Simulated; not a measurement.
## Is this Mg₂CdS₃ stable against decomposition?

Level of theory: DFT PBE, scalar-relativistic, plane waves, PAW. All cells share a 420 eV cutoff and Γ-centred k meshes spaced at most about 0.3 Å⁻¹ (2π included). No spin polarisation.

The zero of energy is the elements' standard structures at the same level; no fitted shifts are applied.

These are static total energies at zero pressure. The reference form of S is held partly by dispersion forces, which this level lacks.

The competitors are the elements and 16 reference phases of this chemical system (from databases or known types, among them Cd2S, CdS, CdS2, Mg15Cd, Mg2Cd, Mg3Cd, Mg5Cd, Mg7Cd), relaxed at the same level; other known phases may be missing.

The candidate was reached from: Mg and Cd ordered on zinc blende sites.

```cif
data_structure
_symmetry_space_group_name_H-M 'I-4m2'
_symmetry_Int_Tables_number 119
_cell_length_a 4.0897
_cell_length_b 4.0897
_cell_length_c 17.2485
_cell_angle_alpha 90.000
_cell_angle_beta 90.000
_cell_angle_gamma 90.000
_cell_volume 288.49
loop_
_atom_site_label
_atom_site_type_symbol
_atom_site_symmetry_multiplicity
_atom_site_Wyckoff_symbol
_atom_site_fract_x
_atom_site_fract_y
_atom_site_fract_z
_atom_site_occupancy
Mg1 Mg 4 e 0.50000 0.50000 0.33086 1
Cd1 Cd 2 b 0.50000 0.50000 0.00000 1
S1 S 4 f 0.00000 0.50000 0.08905 1
S2 S 2 d 0.50000 0.00000 0.25000 1
```

Q: Into what would it decompose?

A: Its formation energy is -1.171 eV/atom. The lowest competing mixture at this composition is this:

```tsv
phase	space group	source	share of atoms	ΔE_f (eV/atom)
CdS	P6_3mc (No. 186)	COD	0.3333	-0.660
MgS	Fm-3m (No. 225)	textbook type	0.6667	-1.444
```

The mixture lies at -1.183 eV/atom, and the candidate lies 12 meV/atom above it (11 meV/atom from unrounded values). The candidate matches no cell in the subsets of the Crystallography Open Database and the Materials Project at hand. That margin is within the range where metastable phases are often made. Whether it is a true minimum wasn't tested by phonons.
